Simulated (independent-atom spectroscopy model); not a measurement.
# X-ray reflectivity of InSb / Ag / CuO / ZnSe / Al₂O₃

Simulated: specular X-ray reflectivity by Parratt recursion with Névot-Croce roughness and Henke factors; no beam divergence or background; θ is the grazing angle of incidence, not 2θ. Photon energy 8047.8 eV; layers from the top.

```
layer  density (g/cm³)  thickness (nm)  roughness of its top (nm)
 InSb             5.53            23.4                        0.3
   Ag            10.33            40.8                       0.97
  CuO             6.29            3.62                       0.93
 ZnSe             4.63            38.7                        0.4
Al₂O₃             3.95       substrate                       0.53
```

```csv
θ (°),log₁₀ R
0.06,-0.02
0.07,-0.02
0.08,-0.02
0.09,-0.03
0.1,-0.03
0.11,-0.03
0.12,-0.04
0.13,-0.04
0.14,-0.05
0.15,-0.05
0.16,-0.05
0.17,-0.06
0.18,-0.06
0.19,-0.07
0.2,-0.08
0.21,-0.08
0.22,-0.09
0.23,-0.10
0.24,-0.11
0.25,-0.12
0.26,-0.13
0.27,-0.15
0.28,-0.17
0.29,-0.20
0.3,-0.24
0.31,-0.30
0.32,-0.41
0.33,-0.61
0.34,-1.05
0.35,-1.54
0.36,-0.91
0.37,-0.61
0.38,-0.51
0.39,-0.52
0.4,-0.61
0.41,-0.79
0.42,-1.13
0.43,-1.65
0.44,-1.64
0.45,-1.34
```

The reflectivity stays below one half from 0.31° on. Away from its ends the grid shows 2 minima deeper than 0.02 in log₁₀ R, and log₁₀ R is -1.3 at 0.45°.
